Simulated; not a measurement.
Problem. Each is relaxed and computed with PBE in a plane-wave PAW code. Which is the only metal?
A. TiO2, anatase
B. SrTiO3, cubic perovskite
C. BN, Immm (B on 2a, N on 2b)
D. TiB2, Fddd (B on 16f, Ti on 8a)

Solution. D, TiB2, Fddd (B on 16f, Ti on 8a). TiB2: metal; TiO2: gap 2.12 eV (indirect); SrTiO3: gap 1.84 eV (indirect); BN: gap 3.83 eV. Constructed cells (a structure type filled with these elements, in neither database checked): TiB2, Fddd (B on 16f, Ti on 8a); BN, Immm (B on 2a, N on 2b). Not the usual ambient phase: TiB2, Fddd (B on 16f, Ti on 8a); BN, Immm (B on 2a, N on 2b). All cells were relaxed under the symmetry of their starts (and spin orders); stability against distortions was not tested throughout. Rows with no word on spin ran without spin polarisation. Scalar-relativistic: spin–orbit coupling is off unless named, which matters more the heavier the elements.

Potentials: the later of the program's two PAW sets.
